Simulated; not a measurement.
Input file for the program:

Input:
```yaml
crystal:
  lattice:
    - [1.7693715255, -2.9526195812, 0.0]
    - [1.7693715255, 2.9526195812, 0.0]
    - [0.0, 0.0, 7.1476113063]
  atoms:
    - { symbol: H, position: [0.5497779523, 0.4502220477, 0.9683856209] }
    - { symbol: H, position: [0.4502220477, 0.5497779523, 0.0316143791] }
    - { symbol: H, position: [0.4502220477, 0.5497779523, 0.4683856209] }
    - { symbol: H, position: [0.5497779523, 0.4502220477, 0.5316143791] }
kpoints:
  mp_grid: { grid: [9, 9, 4] }
  band_path:
    path:
      - [[0.0, 0.0, 0.0], [-0.5, 0.5, 0.0], [-0.3397765858, 0.6602234142, 0.0]]  # Γ-Y-C_0
      - [[0.3397765858, 0.3397765858, 0.0], [0.0, 0.0, 0.0], [0.0, 0.0, 0.5], [0.3397765858, 0.3397765858, 0.5]]  # Σ_0-Γ-Z-A_0
      - [[-0.3397765858, 0.6602234142, 0.5], [-0.5, 0.5, 0.5], [-0.5, 0.5, 0.0]]  # E_0-T-Y
      - [[0.0, 0.0, 0.0], [0.0, 0.5, 0.0], [0.0, 0.5, 0.5], [0.0, 0.0, 0.5], [-0.5, 0.5, 0.5]]  # Γ-S-R-Z-T
      - [VBM, CBM]
    npoints: 10
hamiltonian:
  xc: r2scan
  dispersion: d4
  pseudopotentials: { kind: paw }
scf:
  n_extra_bands: 8
  convergence: { dr2_threshold: 0.0000000001 }
  occupations: { method: fixed }
checkpoint: { write: static.run }
output:
  forces: true
  stress: true
  eigenvalues: true
  cutoff_correction: 700 eV
  dos:
    e_range: [-15.0, 12.0]
    de: 0.05
    nscf_kmesh: { grid: [14, 14, 6] }
    projected: { site_lists: { cell: [H] } }
```

Output (shortened):

```
Pseudopotential: H, paw, valence charge 1
Functional definition: r2SCAN
Crystal: 4 atoms, lattice volume = 74.682 Å³
Basis set: ecut = 500 eV, 1895 PW (Γ), exchange–correlation on 108×108×216 points (64 copies of the dense FFT grid, shifted against one another)
Bands: 10, of which v1, the nominal top of the filled ones, is band 2 counted from 1 (1 counted from 0)
Symmetry: 8 space group operations
Space group: Cmcm (ITA 63), of the structure as read, at distance tolerance 4.2e-5 Å
k-points: 75 of 324
SCF iter   1: F=—  HF=-63.887998 eV  |F-HF|=—  |Δ(HF+E_count)|=         —  Δρ=1.21e-3  dr2=7.95e-4  dr2_τ=2.54e-2  ethr=1.77e-3  ⟨swp⟩=3.7  Hψ=3814  notcnv=0  defer=351
preconditioner: auto → none
SCF iter   2: F=—  HF=-63.787192 eV  |F-HF|=—  |Δ(HF+E_count)|=   1.01e-1  Δρ=5.14e-4  dr2=1.05e-4  dr2_τ=1.65e-5  ethr=1.99e-5  ⟨swp⟩=3.1  Hψ=2024  notcnv=0  defer=449
SCF iter   3: F=—  HF=-63.787333 eV  |F-HF|=—  |Δ(HF+E_count)|=   1.42e-4  Δρ=8.52e-5  dr2=3.26e-6  dr2_τ=6.63e-7  ethr=2.63e-6  ⟨swp⟩=3.0  Hψ=987  notcnv=0  defer=449
SCF iter   4: F=—  HF=-63.787364 eV  |F-HF|=—  |Δ(HF+E_count)|=   3.05e-5  Δρ=1.23e-5  dr2=5.09e-8  dr2_τ=8.12e-9  ethr=8.16e-8  ⟨swp⟩=2.0  Hψ=843  notcnv=0  defer=449
SCF iter   5: F=—  HF=-63.787364 eV  |F-HF|=—  |Δ(HF+E_count)|=   5.23e-7  Δρ=1.41e-6  dr2=1.54e-9  dr2_τ=5.60e-11  ethr=1.27e-9  ⟨swp⟩=2.0  Hψ=746  notcnv=0  defer=232
SCF iter   6: F=—  HF=-63.787364 eV  |F-HF|=—  |Δ(HF+E_count)|=   1.86e-8  Δρ=3.92e-7  dr2=1.43e-10  dr2_τ=5.16e-12  ethr=2.50e-12  ⟨swp⟩=10.3  Hψ=5061  notcnv=0
SCF iter   7: F=-63.787364 eV  HF=-63.787364 eV  |F-HF|=6.04e-11  |Δ(HF+E_count)|=  2.97e-10  Δρ=8.96e-8  dr2=5.91e-12  dr2_τ=4.06e-13  ethr=2.50e-12  ⟨swp⟩=4.0  Hψ=1458  notcnv=0
SCF 1 converged in 7 iterations: F = -63.787364 eV  dr2 = 5.91e-12
NSCF: frozen V_eff on 52 k-points
NSCF: frozen V_eff on 52 k-points
NSCF: frozen V_eff on 52 k-points
NSCF: frozen V_eff on 52 k-points
NSCF: frozen V_eff on 52 k-points
NSCF: frozen V_eff on 21 k-points
NSCF: frozen V_eff on 10 k-points
NSCF: frozen V_eff on 12 k-points
NSCF: frozen V_eff on 10 k-points
NSCF: frozen V_eff on 7 k-points
NSCF: frozen V_eff on 7 k-points
NSCF: frozen V_eff on 7 k-points
NSCF: frozen V_eff on 125 k-points
NSCF: frozen V_eff on 228 k-points
SCF converged after 7 iterations
Free energy (F): -63.787364 eV
Harris-Foulkes:  -63.787364 eV  (|F-HF|=6.04e-11)
Internal energy: -63.787364 eV  (E = F + TS)
E sigma→0 (E₀):  -63.787364 eV
Estimated correction to a cutoff of 700 eV: -0.001766 eV
Fermi energy:    -9.477708 eV
--- Per-component energies (eV) ---
  E_band       = -39.496830
  E_kinetic    = 54.171575
  E_local      = -104.730245  (includes V_loc(G=0)·N_el)
  E_nonlocal   = 6.870703
  E_hartree    = 27.246705
  E_xc         = -35.566003
  E_vxc        = -50.137459  (∫ρ·V_xc dr)
  E_paw        = -2.351845  (= ΣΔE_a)
  E_vpaw       = -3.068589  (= ΣTr[D̂ρ^β])
  E_aug_tail   = -0.001806  (compensation charges beyond the density's cutoff)
  E_vtau       = 2.905600  (kinetic-family band-sum trace: ∫τ·v_τ [+ j·A + Jᵃ·Aᵃ] dr)
  E_ewald      = -9.405541
  E_disp       = -0.020907  (pairwise vdW)
  E_smearing   =  0.000000  (= −TS)
  E_closure    = 0.000000  (closes the sum)
  Σ components = -63.787364   (vs F -63.787364, Δ=0.00e0)
  [band-id]    e_kinetic+e_local+e_nonlocal+2·e_hartree+e_vxc+e_vpaw+e_augmentation_tail+e_vtau = -39.496813   (vs E_band -39.496830, Δ=1.77e-5)
--- Forces (eV/Å), atoms counted from 1 ---
  atom   1  H      0.00000000     0.00206690     0.00183749
  atom   2  H      0.00000000    -0.00206690    -0.00183749
  atom   3  H      0.00000000    -0.00206690     0.00183749
  atom   4  H      0.00000000     0.00206690    -0.00183749
  max |Σ_I F_I| component: 4.34e-19 eV/Å
--- Stress (GPa, compression-positive) ---
        0.010648       0.000000       0.000000
        0.000000       0.001685       0.000000
        0.000000       0.000000       0.005698
  P = ⅓ Tr σ = 0.0060 GPa (0.060 kbar)
--- Band table (eV; the first three rows and the last of 75) ---
  k-point 0: bands = ["-10.5573", "-10.1793", "0.4352", "3.0894", "6.0179", "7.2662", "8.4761", "10.7140", "11.4821", "11.5564"]
  k-point 1: bands = ["-10.5058", "-10.2388", "0.7435", "2.5718", "6.2035", "7.0239", "8.7429", "9.9879", "11.6996", "12.6107"]
  k-point 2: bands = ["-10.3763", "-10.3763", "1.5664", "1.5664", "6.5909", "6.5909", "9.2927", "9.2927", "12.0969", "12.0969"]
  k-point 74: bands = ["-9.6453", "-9.6453", "1.3574", "1.3574", "5.1928", "5.1928", "8.6351", "8.6351", "9.1077", "9.1077"]
```

Cost: roughly 40 core-seconds on shared cores.

The first step of the workflow began from a Materials Project structure, measured or hypothetical; the Crystallography Open Database copy checked does not list it. It is not the usual solid phase (space group No. 194). The r²SCAN+D4 relaxation kept the symmetry of its start; its stability against distortions is not shown here. The substance is a gas or liquid at ambient conditions.

Potentials: the later of the program's two PAW sets.

The program is a plane-wave DFT code.
